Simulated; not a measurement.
All numbers below come from DFT PBE, scalar-relativistic, plane waves, PAW. All cells share a 420 eV cutoff and Γ-centred k meshes spaced at most about 0.3 Å⁻¹ (about 0.25 or finer for metals, 2π included). Collinear spin in cells that started with moments and kept them past the coarse steps, no spin elsewhere.

Each of these unrelaxed guesses is relaxed in cell and atoms within its symmetry. A guess keeps its type if space group and coordination stay and the shape of the cell changes little (axis ratios within about 15 %, angles within 6°); the volume may change.

1. KBr3

```
K Br
1.0
     4.78587    0.00000    0.00000
     0.00000    4.78587    0.00000
     0.00000    0.00000   10.89637
K Br
2 6
Direct
  0.00000 0.00000 0.00000
  0.50000 0.50000 0.50000
  0.00000 0.00000 0.50000
  0.50000 0.50000 0.00000
  0.00000 0.50000 0.17536
  0.50000 0.00000 0.82464
  0.50000 0.00000 0.32464
  0.00000 0.50000 0.67536
```

2. LaHg

```
La Hg
1.0
     3.23381    0.00000    0.00000
    -1.61691    2.80057    0.00000
     0.00000    0.00000    6.20079
La Hg
1 1
Cartesian
  0.0000 0.0000 0.0000
  0.0000 0.0000 3.1004
```

3. Li2NbO3 (collinear spin from parallel moments)

```
Li Nb O
1.0
     1.79347    1.03546    5.65124
    -1.79347    1.03546    5.65124
     0.00000   -2.07092    5.65124
Li Nb O
2 1 3
Cartesian
  0.0000 0.0000 14.4865
  0.0000 0.0000 2.4672
  0.0000 0.0000 8.4769
  0.0000 0.0000 4.2941
  0.0000 0.0000 12.6597
  0.0000 0.0000 0.0000
```

4. BaTaH5

```
Ba Ta H
1.0
     6.07065    0.00000    0.00000
     0.00000    3.51086    2.57725
     0.00000   -3.51086    2.57725
Ba Ta H
1 1 5
Direct
  0.00000 0.91439 0.91439
  0.50000 0.86359 0.86359
  0.00000 0.30949 0.30949
  0.87791 0.48407 0.48407
  0.12209 0.48407 0.48407
  0.00000 0.03439 0.35365
  0.00000 0.35365 0.03439
```

5. Hf3BO4

```
Hf B O
1.0
     3.15862    0.00000    0.00000
    -1.57931    2.73544    0.00000
     0.00000    0.00000   11.72963
Hf B O
3 1 4
Cartesian
  0.0000 1.8236 4.1367
  0.0000 0.0000 7.3790
  1.5793 0.9118 10.6213
  0.0000 0.0000 1.4550
  0.0000 0.0000 0.0000
  0.0000 1.8236 2.0027
  0.0000 0.0000 5.2450
  1.5793 0.9118 8.4873
```

Problem. Which guesses survive the relaxation?

Solution. Guesses 2 and 5 keep their type.

```
guess  kept  start group  end group  V start (Å³/atom)  V end  b/a and c/a, end over start  nearest neighbours start  nearest neighbours end
    1    no     P4_2/nmc     I4/mmm               31.2   39.1                            -               Br 4/8, K 8               Br 4, K 4
    2   yes       P6/mmm     P6/mmm               28.1   34.4                   1.00, 0.97                Hg 8, La 8              Hg 8, La 8
    3    no         R-3m       R-3m               10.5   10.6                   1.00, 1.93         Li 1, Nb 6, O 1/8       Li 1, Nb 6, O 2/6
    4    no         Amm2       Amm2               15.7   15.2                   0.79, 0.75         Ba 3, H 1/4, Ta 4       Ba 8, H 1/2, Ta 2
    5   yes         P3m1       P3m1               12.7   12.5                   1.00, 1.01          B 1, Hf 4, O 1/4        B 1, Hf 4, O 1/4
```

Neighbours count within 15 % of an atom's shortest distance; end groups are read at 0.02 Å (0.05 Å in metals).

No dispersion correction is applied, so the spacing and binding between layers, chains or molecules are poorly described (KBr3 I4/mmm). Spin–orbit coupling, which can matter for Hf, Hg and Ta, is left out. In Hf3BO4 P3m1 an odd number of electrons in the primitive cell allows no gap without spin; a larger cell or a magnetic state could open one. A magnetic state wasn't ruled out in cells without spin, among them KBr3 I4/mmm, LaHg P6/mmm, BaTaH5 Amm2, Hf3BO4 P3m1. The magnetic state reached may not be the lowest. Cells relaxed within their symmetry can be saddle points.

In counts of neighbours, a slash parts the counts of unlike sites.

Run times: 5 of the runs behind this (PBE cell relaxation; inputs of 2 to 8 atoms) took 62 s to 20 min of wall time each (median 2.1 min), on one thread of AMD EPYC (Zen 3) or Intel Xeon at 2.7 GHz. Launch command: `dft run input.yaml --threads 1 --pin off --max-ram 2560MiB --backend cpu --events-out ev --progress --plain --runs-dir out`. The hosts were shared with other jobs. The program was a development build.
